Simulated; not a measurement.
### Question
Free-standing sheets of ZnSe, flat honeycomb layer and P2Si, buckled pentagonal (penta-graphene)-type layer are relaxed with the unnamed program at the r²SCAN+D4 level (PAW), and their levels computed with HSE06. Aligned at the vacuum level, what band offsets and what type of junction result?

### Answer
ZnSe: VBM -6.53, CBM -3.43 eV; P2Si: VBM -6.39, CBM -3.73 eV. Valence offset 0.14 eV (P2Si higher), conduction offset 0.30 eV (P2Si lower): type I (straddling).

Natural alignment of Kohn–Sham levels: no interface dipole, strain or quasiparticle shift.

All cells were relaxed under the symmetry of their starts (and spin orders); stability against distortions was not tested throughout. Spin–orbit coupling is left out wherever it is not named. Constructed layers (a layer type filled with these elements): ZnSe, flat honeycomb layer; P2Si, buckled pentagonal (penta-graphene)-type layer.

Potentials: the later of the program's two PAW sets.

Edges and masses are those of Kohn–Sham bands, whose gap is no quasiparticle gap.
